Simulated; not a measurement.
BeO:
```
CELL_PARAMETERS angstrom
      2.68592     0.00000     0.00000
     -1.34296     2.32607     0.00000
      0.00000     0.00000     4.35978
ATOMIC_POSITIONS crystal
  Be 0.33333 0.66667 0.99982
  Be 0.66667 0.33333 0.49982
  O  0.33333 0.66667 0.37768
  O  0.66667 0.33333 0.87768
```

Relaxed with HSE06. Special points in fractions of this cell's reciprocal vectors: Γ (0.000, 0.000, 0.000); M (0.500, 0.000, 0.000); K (0.333, 0.333, 0.000); A (0.000, 0.000, 0.500); L (0.500, 0.000, 0.500); H (0.333, 0.333, 0.500).

Q: List the band energies nearest the valence-band maximum at these points for the unnamed program at the HSE06 level (PAW).

A: In eV from the valence-band maximum; about four levels below and three above (degenerate sets whole), none deeper than 8.9 eV; points with the same levels are listed once.

| k | below | above |
|---|---|---|
| Γ | -1.12 -1.12 -0.05 -0.05 0.00 | 9.64 13.80 16.56 16.56 |
| M | -3.70 -2.90 -2.11 -1.03 | 11.74 12.21 15.66 |
| K | -3.98 -3.98 -3.16 -2.64 -2.64 | 10.96 15.10 16.88 16.88 |
| A | -0.60 -0.60 -0.60 -0.60 | 12.01 12.01 16.95 16.95 |
| L | -2.05 -2.05 -1.89 -1.89 | 10.97 10.97 16.85 16.85 |
| H | -4.80 -4.80 -1.40 -1.40 | 13.73 13.73 14.25 14.25 |

Space group P6_3mc (wurtzite). The HSE06 relaxation kept the symmetry of its start. The hybrid was solved on a coarse mesh, the path and, where they were found, the r²SCAN edge points; its band edges are the extreme levels among these.

Potentials: the later of the program's two PAW sets.
